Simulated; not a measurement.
TePb:
```
TePb
1.0
    7.96421     0.00000     0.00000
    0.00000     4.57196     0.00000
    0.00000     0.00000     7.91295
Te Pb
4 4
Direct
  0.24995   0.75000   0.08354
  0.75005   0.25000   0.91646
  0.25005   0.25000   0.58354
  0.74995   0.75000   0.41646
  0.00001   0.75000   0.75001
  0.99999   0.25000   0.24999
  0.49999   0.25000   0.25001
  0.50001   0.75000   0.74999
```

Relaxed with PBE.

**Question.** Which orbitals make up the states near the band edges in DFT-PBE with PAW potentials?

**Answer.** Top 1 eV of the valence band: Te 5p 78 %, Pb 6s 13 %, Pb 6p 7 %. Bottom 1 eV of the conduction band: Pb 6p 75 %, Te 5s 10 %, Te 5p 10 %. Projections are on Löwdin-orthogonalised atomic valence shells; empty p or d shells of many metals are not among them.

**Question.** Tabulate the density of states.

**Answer.** States/eV per cell of 8 atoms, in 0.25 eV bins, energy from the valence-band maximum.

```csv
E (eV),total,Te 5p,Pb 6p,Pb 6s
-7.85,3.52,0.35,0.04,2.53
-7.60,1.71,0.18,0.02,1.09
-7.35,1.13,0.10,0.01,0.71
-7.10,0.75,0.05,0.01,0.47
-6.85,0.44,0.02,0.00,0.28
-6.60,0.12,0.00,0.00,0.07
-6.35,0.00,0.00,0.00,0.00
-6.10,0.00,0.00,0.00,0.00
-5.85,0.00,0.00,0.00,0.00
-5.60,0.00,0.00,0.00,0.00
-5.35,0.00,0.00,0.00,0.00
-5.10,0.00,0.00,0.00,0.00
-4.85,0.00,0.00,0.00,0.00
-4.60,0.00,0.00,0.00,0.00
-4.35,0.07,0.04,0.03,0.00
-4.10,1.72,0.91,0.77,0.02
-3.85,5.05,2.80,2.11,0.07
-3.60,6.95,3.91,2.79,0.14
-3.35,6.56,3.68,2.51,0.23
-3.10,5.52,3.20,2.00,0.19
-2.85,6.01,3.79,1.98,0.12
-2.60,7.98,5.13,2.47,0.22
-2.35,7.80,5.26,2.15,0.21
-2.10,8.08,5.76,1.94,0.20
-1.85,8.54,6.28,1.78,0.29
-1.60,8.12,6.36,1.27,0.33
-1.35,7.77,6.30,0.94,0.38
-1.10,6.47,5.22,0.54,0.58
-0.85,6.95,5.53,0.45,0.83
-0.60,1.83,1.35,0.15,0.30
-0.35,0.50,0.37,0.03,0.09
-0.10,0.07,0.06,0.00,0.01
0.15,0.01,0.00,0.01,0.00
0.40,0.42,0.03,0.32,0.00
0.65,3.18,0.27,2.43,0.03
0.90,4.72,0.53,3.52,0.05
1.15,5.91,0.71,4.48,0.05
1.40,4.69,0.65,3.55,0.03
1.65,5.90,0.94,4.35,0.04
1.90,7.19,1.33,5.01,0.04
2.15,5.50,1.15,3.75,0.03
2.40,8.85,2.07,5.66,0.04
2.65,7.69,2.00,4.78,0.04
2.90,7.59,2.26,4.38,0.04
3.15,8.15,2.54,4.50,0.04
3.40,6.62,2.04,3.63,0.03
3.65,5.03,1.50,2.85,0.02
3.90,4.63,1.39,2.64,0.02
4.15,4.03,1.22,2.21,0.02
4.40,3.83,1.15,1.96,0.01
4.65,3.74,0.78,1.31,0.01
4.90,5.65,0.55,1.03,0.01
```

Space group P6_3/mmc (NiAs type). The workflow started from a Materials Project entry (that database holds measured and hypothetical structures alike); the Crystallography Open Database copy checked does not list it. It is not the phase usual at ambient conditions (space group No. 225). The cell was relaxed with PBE under the symmetry of its start; whether a distortion lowers the energy is not shown. Scalar-relativistic: spin–orbit coupling is off unless named, which matters more the heavier the elements.

Potentials: the later of the program's two PAW sets.
